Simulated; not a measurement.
GeO2:
Space group P4₂/mnm (No. 136); a = 4.428 Å, b = 4.428 Å, c = 2.884 Å, α = 90.00°, β = 90.00°, γ = 90.00°

```tsv
atom	site	symmetry	x	y	z
Ge	2a	m.mm	0.0000	0.0000	0.0000
O	4f	m.2m	0.3063	0.3063	0.0000
```

Relaxed at zero pressure with PBEsol in a plane-wave PAW code.

### Question
The volume is raised by 9 % and shape and atoms relax at that volume. What pressure results, and how do the axes share the change?

### Answer
-14.2 GPa; a 4.1 %, b 4.1 %, c 0.7 %; the energy rises by 42 meV/atom.

### Question
The gap sampled on the k-mesh is 1.56 eV before. And after?

### Answer
0.81 eV.

### Question
Give the new structure.

### Answer

Space group P4₂/mnm (No. 136); a = 4.6081 Å, b = 4.6081 Å, c = 2.9034 Å, α = 90.00°, β = 90.00°, γ = 90.00°

| atom | site | symmetry | x | y | z |
|---|---|---|---|---|---|
| Ge | 2a | m.mm | 0.0000 | 0.0000 | 0.0000 |
| O | 4f | m.2m | 0.3108 | 0.3108 | 0.0000 |

The phase is kept; no other phase was compared at this pressure.

Space group P4_2/mnm (rutile). The PBEsol relaxation kept the symmetry of its start; phonons on a q-mesh show no instability at zero pressure, and were not computed for the expanded cell. Spin–orbit coupling is left out wherever it is not named.

Potentials: the earlier of the program's two PAW sets. The files were generated under PBE; for other functionals the program regenerates the frozen cores, and for LDA and PBEsol the local potential too.
